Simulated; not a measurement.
**Is this B2Ru3 stable against decomposition?**

Method: DFT PBE, scalar-relativistic, plane waves, PAW. All cells share a 420 eV cutoff and Γ-centred k meshes spaced at most about 0.3 Å⁻¹ (about 0.25 or finer for metals, 2π included). No spin polarisation.

The zero of energy is the elements' standard structures at the same level; no fitted shifts are applied.

All energies are static (0 K, no zero-point motion).

The competitors are the elements and 4 reference phases of this chemical system (from databases or known types: B2Ru, B3Ru2, B3Ru7, B8Ru11), relaxed at the same level; other known phases may be missing.

The candidate was reached from: Ga3Ni2 type (P-3m1).

```
B Ru
1.0
     2.91364    0.00000    0.00000
    -1.45682    2.52329    0.00000
     0.00000    0.00000    7.54138
B Ru
2 3
Direct
  0.66667 0.33333 0.81159
  0.33333 0.66667 0.18841
  0.66667 0.33333 0.35849
  0.33333 0.66667 0.64151
  0.00000 0.00000 0.00000
```

The lowest competing mixture at this composition:

```tsv
phase	space group	source	share of atoms	ΔE_f (eV/atom)
Ru	-	element	0.3333	0.000
B3Ru2	P6_3/mmc (No. 194)	COD	0.6667	-0.330
```

Task: What are the hull's energy here, the candidate's formation energy and its margin?

Result: The hull lies at -0.220 eV/atom, the weighted sum of the last column. The candidate has 0.001 eV/atom, which is 0.22 eV/atom above it. The candidate matches no cell in the subsets of the Crystallography Open Database and the Materials Project at hand. A phase this far over the hull is unlikely to be made.
